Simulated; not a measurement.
The relaxed structure here is a generated cell of Pb: the first start was made by a random draw of sites in a space group, and the end was not matched to a known phase here, so it may be hypothetical. Known forms of Pb include space group No. 225.

The end point of a relaxation of Pb. Space group Pm-3m (No. 221), AFLOW prototype A_cP1_221_a (A_h). These are PBE (plane waves to 420 eV, PAW, scalar-relativistic) values and carry that method's errors.

```cif
data_Pb
_chemical_formula_sum 'Pb1'
_space_group_name_H-M_alt 'Pm-3m'
_space_group_IT_number 221
_space_group_name_Hall '-P 4 2 3'
_cell_length_a 3.25355
_cell_length_b 3.25355
_cell_length_c 3.25355
_cell_angle_alpha 90.000
_cell_angle_beta 90.000
_cell_angle_gamma 90.000
loop_
_atom_site_label
_atom_site_type_symbol
_atom_site_symmetry_multiplicity
_atom_site_Wyckoff_symbol
_atom_site_fract_x
_atom_site_fract_y
_atom_site_fract_z
_atom_site_occupancy
Pb1 Pb 1 b 0.50000 0.50000 0.50000 1
```

* **Volume per atom**: 34.44 Å³
* **Band gap**: zero (metallic)
* **Density of states at the Fermi level**: about 0.59 states/eV/atom (0.05 eV Fermi–Dirac broadening, 14×14×14 k-mesh)
* **Shortest distances**: Pb–Pb 3.25 Å
* **k-mesh**: 14×14×14

No spin polarisation in the result.

The run could not lose the symmetry of its start: the end is stationary, and may be a saddle point rather than a minimum.
